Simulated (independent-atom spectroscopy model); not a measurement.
# X-ray reflectivity of InP / Si

Calculated: specular X-ray reflectivity by Parratt recursion with Névot-Croce roughness and Henke factors; no beam divergence or background; θ is the grazing angle of incidence, not 2θ. Photon energy 6930.3 eV; layers from the top.

| layer | density (g/cm³) | thickness (nm) | roughness of its top (nm) |
| --- | --- | --- | --- |
| InP | 4.76 | 24 | 0.55 |
| Si | 2.33 | substrate | 0.88 |

(θ (°), log₁₀ R): (0.100, -0.03), (0.150, -0.05), (0.200, -0.07), (0.250, -0.10), (0.300, -0.17), (0.350, -0.39), (0.400, -1.19), (0.450, -1.21), (0.500, -1.50), (0.550, -2.16), (0.600, -1.97), (0.650, -2.01), (0.700, -2.50), (0.750, -2.76), (0.800, -2.52), (0.850, -2.64), (0.900, -3.12), (0.950, -3.22), (1.000, -3.01), (1.050, -3.13), (1.100, -3.55), (1.150, -3.65), (1.200, -3.46), (1.250, -3.55), (1.300, -3.90), (1.350, -4.05), (1.400, -3.88), (1.450, -3.93), (1.500, -4.22), (1.550, -4.40), (1.600, -4.28), (1.650, -4.30), (1.700, -4.52), (1.750, -4.73), (1.800, -4.67), (1.850, -4.66), (1.900, -4.83), (1.950, -5.03), (2.000, -5.04), (2.050, -5.02), (2.100, -5.15), (2.150, -5.33), (2.200, -5.38), (2.250, -5.39), (2.300, -5.48), (2.350, -5.63), (2.400, -5.72), (2.450, -5.74), (2.500, -5.82), (2.550, -5.95), (2.600, -6.05), (2.650, -6.10), (2.700, -6.16), (2.750, -6.28), (2.800, -6.39), (2.850, -6.45), (2.900, -6.52), (2.950, -6.62), (3.000, -6.73), (3.050, -6.81)

The reflectivity stays below one half from 0.35° on. Away from its ends the grid shows 7 minima deeper than 0.02 in log₁₀ R, and log₁₀ R is -6.8 at 3.05°.
